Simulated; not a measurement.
## From formation energies to a reaction energy: Ca6P

The calculation used DFT PBE, scalar-relativistic, plane waves, PAW. All cells share a 420 eV cutoff and Γ-centred k meshes spaced at most about 0.3 Å⁻¹ (about 0.25 or finer for metals, 2π included). No spin polarisation.

Formation energies are uncorrected and refer to the elements' standard structures at the same level. The references include black phosphorus.

These are static total energies at zero pressure. The reference form of P is held partly by dispersion forces, which this level lacks.

A trial structure of Ca6P (reached from: Zn6Mo type (Fm-3m); relaxed: space group Fm-3m (No. 225), a = 10.047 Å) has a formation energy of 0.052 eV/atom. At its composition the lowest mixture among the elements and 3 reference phases computed alike (others may be missing) consists of these:

```csv
phase,source,ΔE_f (eV/atom)
Ca (solid),element,0.000
CaP (P-62m),Materials Project,-1.120
```

Question: Write the balanced decomposition and find its energy per atom, per formula unit and per mole of formula units.

Answer: Balancing Ca and P gives Ca6P → 5 Ca + CaP. The left side holds 7 atoms, and the products take 5/7 (Ca) and 2/7 (CaP) of them. The mixture therefore lies at 5/7 × (0.000) + 2/7 × (-1.120) = -0.320 eV/atom. The reaction energy is -0.320 − (0.052) = -0.372 eV/atom. Times 7 atoms that is -2.604 eV per Ca6P, and times 96.485 it is -251 kJ per mole of Ca6P. Decomposition is downhill, so the trial structure is unstable against this mixture.
